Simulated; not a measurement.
## Sn2GeTe3: from a guess to a relaxed structure

Method: DFT PBE, scalar-relativistic, plane waves, PAW. Cutoff 420 eV, Gaussian smearing, Γ-centred meshes. Cell and atoms relax first on a coarse mesh and then on a finer one. In between, the cell is made exact in the group found at 0.06 Å. In metals the finer mesh still leaves noise of several meV/atom or more. The steps can't lower the symmetry of their start. No spin polarisation.

Recipe of this trial structure of Sn2GeTe3: random cell by space group and Wyckoff sites (I4/mmm, No. 139). Its size is a rough estimate.

```
Sn Ge Te
1.0
    -2.99738    2.99738    4.86381
     2.99738   -2.99738    4.86381
     2.99738    2.99738   -4.86381
Sn Ge Te
2 1 3
Direct
  0.75000 0.25000 0.50000
  0.25000 0.75000 0.50000
  0.50000 0.50000 0.00000
  0.28131 0.28131 0.00000
  0.71869 0.71869 0.00000
  0.00000 0.00000 0.00000
```

The zero of energy is the elements' standard structures at the same level; no fitted shifts are applied. The references include grey tin.

Problem. Where does the relaxation end?

Solution. The symmetry stays I4/mmm (No. 139). The volume per atom grows by 29.4 %, from 29.1 to 37.7 Å³. The shortest distance goes from 2.13 Å (Ge–Te) to 2.83 Å (Ge–Te). The ratio c/a of the conventional cell changes by a factor of 1.17. The energy falls by about 0.82 eV/atom (the start's value is from the coarse mesh). Conventional cell: a = 6.201 Å, c = 11.763 Å. Around Sn lie 4 Te at 3.10 Å; Ge has 2 Te at 2.83 Å; Te on a site of symmetry 4mm is surrounded by 1 Ge at 2.83 Å, 1 Te at 3.05 Å and 4 Sn at 3.10 Å; around Te on a site of symmetry 4/mmm lie 2 Te at 3.05 Å.

Space group I4/mmm (No. 139). a = 6.201 Å, b = 6.201 Å, c = 11.763 Å, α = 90.00°, β = 90.00°, γ = 90.00°
```json
{"atom": "Sn", "site": "4d", "symmetry": "-4m2", "x": "0.0000", "y": "0.5000", "z": "0.2500"}
{"atom": "Ge", "site": "2b", "symmetry": "4/mmm", "x": "0.5000", "y": "0.5000", "z": "0.0000"}
{"atom": "Te", "site": "4e", "symmetry": "4mm", "x": "0.0000", "y": "0.0000", "z": "0.2593"}
{"atom": "Te", "site": "2a", "symmetry": "4/mmm", "x": "0.0000", "y": "0.0000", "z": "0.0000"}
```

Problem. Give its energy and gap.

Solution.

| Item | Value |
| --- | --- |
| Energy over the elements | +0.41 eV/atom |
| Gap on the 8×8×8 mesh of the 6-atom cell | 0 eV (a metal) |

A positive value: parting into the elements would lower its energy.

The last run used Gaussian smearing of 0.10 eV. Spin–orbit coupling, which can matter for Te, is left out. The reference form of Te is held partly by dispersion forces, which this level lacks. A structure relaxed within its symmetry needn't be a true minimum. Another cell of Sn2GeTe3 relaxed alike, in R-3m, lies 0.38 eV/atom lower, so this cell isn't the stable form at this level.

Wall-clock times with 6 atoms in the input, where recorded: PBE single point, 14 s; PBE cell relaxation (3 runs), 2.8 to 5.3 min each. They ran on one thread of Intel Xeon at 2.5 GHz (Skylake/Cascade Lake). Launch command: `dft run input.yaml --threads 1 --pin off --max-ram 2560MiB --backend cpu --events-out ev --progress --plain --runs-dir out`. This isn't a like-for-like benchmark. The hosts were shared, so the times are rough. The program was a development build.
